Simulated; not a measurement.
Consider the following.

V$_{2}$O$_{5}$:
```
CELL_PARAMETERS angstrom
      6.16956     0.00000     0.00000
      0.00000     3.52000     0.00000
     -0.00150     0.00000     6.96644
ATOMIC_POSITIONS crystal
  V  0.74080 0.25000 0.71858
  V  0.25920 0.75000 0.28142
  V  0.19388 0.25000 0.90212
  V  0.80612 0.75000 0.09788
  O  0.74113 0.75000 0.80406
  O  0.25887 0.25000 0.19594
  O  0.03853 0.25000 0.69844
  O  0.96147 0.75000 0.30156
  O  0.44299 0.25000 0.82609
  O  0.55701 0.75000 0.17391
  O  0.14333 0.75000 0.96798
  O  0.85667 0.25000 0.03202
  O  0.67584 0.25000 0.50244
  O  0.32416 0.75000 0.49756
```

This is the LDA-relaxed structure. Tensor components refer to the Cartesian frame of this cell.

Problem. All from LDA in a plane-wave PAW code, unless another level is named. Give the electronic dielectric constant ε∞ (DFPT).

Solution. 7.39 (xx), 8.49 (yy), 4.83 (zz).

Problem. Predict the Born charges (a third of the trace).

Solution. V +5.71 to +5.94, O -2.97 to -1.18 e.

Problem. Predict the static dielectric constant ε0 (ions relaxed, cell fixed).

Solution. 33.3 (xx), 54.6 (yy), 6.89 (zz).

Space group P2_1/m. The first step of the workflow began from a Materials Project structure, measured or hypothetical; the Crystallography Open Database copy checked does not list it. COD files the formula under space group No. 31, 59. Its standing as an ambient phase is unchecked. The cell was relaxed with LDA under the symmetry of its start; phonons show weakly imaginary modes. The run is not spin-polarised. No Hubbard U is applied. A crystal of weakly bound layers computed without a dispersion correction: the cell and the soft elastic constants depend strongly on that.

Potentials: the earlier of the program's two PAW sets. The files were generated under PBE; for other functionals the program regenerates the frozen cores, and for LDA and PBEsol the local potential too.
